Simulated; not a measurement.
What a trial cell of Ta2O3 relaxes into

Method: DFT PBE, scalar-relativistic, plane waves, PAW. Cutoff 420 eV, Gaussian smearing, Γ-centred meshes. Cell and atoms relax first on a coarse mesh and then on a finer one. In between, the cell is made exact in the group found at 0.06 Å. In metals the finer mesh still leaves noise of several meV/atom or more. The steps can't lower the symmetry of their start. No spin polarisation in the relaxation; trial moments died out in a coarse test.

Recipe of this trial structure of Ta2O3: random cell by space group and Wyckoff sites (Pmmm, No. 47). Its size is a rough estimate.

```
Ta O
1.0
     3.75110    0.00000    0.00000
     0.00000    3.95937    0.00000
     0.00000    0.00000    4.56916
Ta O
2 3
Direct
  0.00000 0.75440 0.50000
  0.00000 0.24560 0.50000
  0.32568 0.00000 0.00000
  0.67432 0.00000 0.00000
  0.50000 0.00000 0.50000
```

The zero of energy is the elements' standard structures at the same level (O₂ as a molecule); no fitted shifts are applied.

**Question.** Describe the relaxed structure.

**Answer.** The symmetry stays Pmmm (No. 47). The volume per atom grows by 12.3 %, from 13.6 to 15.2 Å³. The shortest distance goes from 1.31 Å (O–O) to 1.36 Å (O–O). The energy falls by about 1.7 eV/atom (the start's value is from the coarse mesh). The end is written in a standard setting, so origin, axes and order of atoms can differ from the start's. Conventional cell: a = 3.379 Å, b = 4.419 Å, c = 5.101 Å. Ta is surrounded by 2 O at 2.10 Å, 2 Ta at 2.49–2.61 Å and 4 O at 2.73 Å; around O on a site of symmetry 2mm lie 1 O at 1.36 Å, 1 O at 2.02 Å, 2 O at 2.31 Å and 4 Ta at 2.73 Å; around O on a site of symmetry mmm lie 4 Ta at 2.10 Å and 4 O at 2.31 Å.

```yaml
crystal:
  lattice:
    - [3.37892, 0.00000, 0.00000]
    - [0.00000, 4.41949, 0.00000]
    - [0.00000, 0.00000, 5.10116]
  atoms:
    - { symbol: Ta, position: [0.00000, 0.50000, 0.24450] }
    - { symbol: Ta, position: [0.00000, 0.50000, 0.75550] }
    - { symbol: O, position: [0.70122, 0.00000, 0.00000] }
    - { symbol: O, position: [0.29878, 0.00000, 0.00000] }
    - { symbol: O, position: [0.50000, 0.50000, 0.00000] }
```

**Question.** How does it come out in energy, and is it a metal?

**Answer.** The energy over the elements is +0.18 eV/atom and the gap on the 12×8×8 mesh of the 5-atom cell is 0 eV (a metal).

It can't be a ground state, since the elements alone are lower.

The last run used Gaussian smearing of 0.10 eV. Spin–orbit coupling, which can matter for Ta, is left out. A structure relaxed within its symmetry needn't be a true minimum. In all, the 4 runs took 4.7 min on 1 thread of Intel(R) Xeon(R) Platinum 8259CL CPU @ 2.50GHz (Skylake/Cascade Lake) (shared host). Another cell of Ta2O3 relaxed alike, in C2/m (a Materials Project cell), lies 2.34 eV/atom lower, so this cell isn't the stable form at this level.
